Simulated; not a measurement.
How much do the gradients of GePt depend on the method?

Cell: a computed structure from the Materials Project (it need not be an observed phase), taken as it stands.

Space group Pnma (No. 62); a = 5.7560, b = 3.7300, c = 6.1116 Å.

| site | Wyckoff | site symmetry | x | y | z |
| --- | --- | --- | --- | --- | --- |
| Ge | 4c | .m. | 0.8139 | 0.7500 | 0.5880 |
| Pt | 4c | .m. | 0.0019 | 0.7500 | 0.1927 |

One atom of each set is listed.

First run. All values are calculated (DFT, PBE, plane waves and PAW, scalar-relativistic, 420 eV cutoff, Γ-centred 5×8×5 k-points, Fermi–Dirac smearing 0.05 eV), not measured.

```csv
site,V_zz (10²¹ V/m²),η
Ge,7.06,0.97
Pt,4.18,0.07
```

Second run. The same atoms and settings, except that the functional is r2SCAN, the cutoff is 500 eV and the mesh is 6×9×6.

(1) Given the first result, estimate the second.

Answers

(1) 

```csv
site,V_zz,η,change of V_zz
Ge,-7.40,0.97,–
Pt,5.76,0.21,+1.58
```

The largest change of V_zz along a kept axis is on Pt, from 4.18 to 5.76. In per cent, |V_zz| changes by +38 on Pt (all sites that start above 2, bar those whose gradient vanishes or changes sign or whose main axis turns by over 40°). On Ge the largest principal value lies along another axis in the second run, so the two V_zz can't be compared directly.

Spin–orbit coupling is left out, which by the program's warning shifts gradients at and beside heavy atoms such as Pt by some per cent, and by up to a factor of two.
For the first run: At this cell the principal stresses reach 5 GPa in size with PBE, which can matter for small gradients.
For the second run: With these PAW files V_zz is typically within 2 to 3 % of all-electron values, but misses above 10 % occur on Pt.

Of two timed runs behind this (inputs of 8 atoms), the shorter took 67 s of wall time and the longer 3.9 min, on one thread of Intel Xeon at 2.5 GHz (Skylake/Cascade Lake). Launch command: `dft run input.yaml --threads 1 --pin off --max-ram 3072MiB --backend cpu --events-out ev --progress --plain --runs-dir out`. The hosts were shared, and the program was a development build.
